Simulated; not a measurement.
## zincblende-structured FrBr

Computed with an electronic-structure code (plane waves, PAW, 600 eV cutoff): PBE, scalar-relativistic, no spin polarisation, 6×6×6 k-mesh, Gaussian smearing of 0.05 eV. The datasets are the program's generated set soft_2.

```yaml
crystal:
  lattice:
    - [0.00000, 4.17828, 4.17828]
    - [4.17828, 0.00000, 4.17828]
    - [4.17828, 4.17828, 0.00000]
  atoms:
    - { symbol: Fr, position: [0.00000, 0.00000, 0.00000] }
    - { symbol: Br, position: [0.25000, 0.25000, 0.25000] }
```

The start was a prototype's sites filled with these elements, not a measured cell.

The cell above was scaled in volume, its shape and atoms being fixed by the lattice's symmetry. Energies are counted from the cell above.

The cell is relaxed to zero pressure at this level.

```json
{"V (Å³/atom)": "68.93", "ΔE (meV/atom)": "5.2", "P (GPa)": "0.44", "gap on the mesh (eV)": "3.67"}
{"V (Å³/atom)": "70.03", "ΔE (meV/atom)": "2.7", "P (GPa)": "0.30", "gap on the mesh (eV)": "3.66"}
{"V (Å³/atom)": "71.49", "ΔE (meV/atom)": "0.7", "P (GPa)": "0.14", "gap on the mesh (eV)": "3.64"}
{"V (Å³/atom)": "72.94", "ΔE (meV/atom)": "0.0", "P (GPa)": "0.00", "gap on the mesh (eV)": "3.63"}
{"V (Å³/atom)": "74.40", "ΔE (meV/atom)": "0.6", "P (GPa)": "-0.12", "gap on the mesh (eV)": "3.61"}
{"V (Å³/atom)": "75.86", "ΔE (meV/atom)": "2.2", "P (GPa)": "-0.23", "gap on the mesh (eV)": "3.59"}
{"V (Å³/atom)": "78.05", "ΔE (meV/atom)": "6.4", "P (GPa)": "-0.38", "gap on the mesh (eV)": "3.56"}
{"V (Å³/atom)": "80.24", "ΔE (meV/atom)": "12.5", "P (GPa)": "-0.50", "gap on the mesh (eV)": "3.53"}
```

Question: What do the points give for the equilibrium volume, the bulk modulus and its pressure derivative (third-order Birch–Murnaghan)?

Answer: V0 = 72.97 Å³/atom, B0 = 6.6 GPa, B0′ = 4.9.

B0·V0 = 6.6 GPa × 72.97 Å³ = 3.03 eV/atom sets the scale: near the minimum ΔE ≈ ½ B0 V0 x², with x = V/V0 − 1, and a pressure of 0.07 GPa squeezes the volume by about 1 %. At the ends of the curve: x = −5.5 % predicts 4.6 meV/atom and the run gives 5.2; x = +10.0 % predicts 15.0 meV/atom and the run gives 12.5. Compression costs more and expansion less than the parabola says, since the crystal stiffens as it shrinks; B0′ measures that.

Semilocal functionals underestimate band gaps, commonly by a third or more. For elements this heavy, spin–orbit coupling would shift levels and gaps; it isn't included here. The program warned that the potential is rough where the density is thin (voids or gaps), so long spacings are poorly fixed.

Cost: 8 of the runs behind this (PBE single point; inputs of 2 atoms) took 5.6 to 44 s of wall time each (median 6 s), on 2 threads (processor not recorded). Launch command: `dft run input.yaml --threads 2 --pin off --max-ram 3072MiB --backend cpu --events-out ev --progress --plain --runs-dir out`. The program was a development build.
